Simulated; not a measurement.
GeTe (alpha-GeTe type, space group R3m)

```
GeTe
1.0
    2.09351     1.20869     3.68680
   -2.09351     1.20869     3.68680
    0.00000    -2.41737     3.68680
Ge Te
1 1
Direct
  0.23184   0.23184   0.23184
  0.76816   0.76816   0.76816
```

In this cell atom 1 (Ge, nearest neighbour Te at 2.815 Å; its periodic images, 4.19 Å or more away, move with it) is moved by s along Cartesian [111], unit vector (0.577, 0.577, 0.577); all other atoms and the cell stay fixed.

Level of theory: r2SCAN (plane waves to 500 eV, PAW, scalar-relativistic). k mesh 8×8×8 (Γ-centred), Fermi-Dirac smearing 0.05 eV. The energy includes the smearing's −TS. GeTe was relaxed with its symmetry unable to fall. Spin-orbit coupling is left out, though Te is heavy. ΔE is measured from the undisplaced structure.

```tsv
s (Å)	ΔE (meV/cell)
-0.280	156.7
-0.224	93.6
-0.168	48.7
-0.112	19.7
-0.056	4.3
0.000	0.0
0.056	4.2
0.112	14.4
0.168	withheld
0.224	43.0
0.280	57.9
```

**Question.** Fit a polynomial form (powers 2, 3, 4) to the given rows and predict ΔE at s = 0.168.

**Answer.** Least squares on the 10 given rows: ΔE = (1347)·s² + (-2248)·s³ + (281.0)·s⁴, in meV/cell with s in Å; root-mean-square residual 0.29 meV/cell. At 0.168 the fit gives 27.6 meV/cell; the calculation gives 28.0 meV/cell, so the interpolation is off by -0.4 (-1.4 %). The quadratic term alone would give 38.0 meV/cell.

(For displaced atoms, the force is minus the slope of the energy, and its curvature is a force constant, which sets phonon frequencies.)
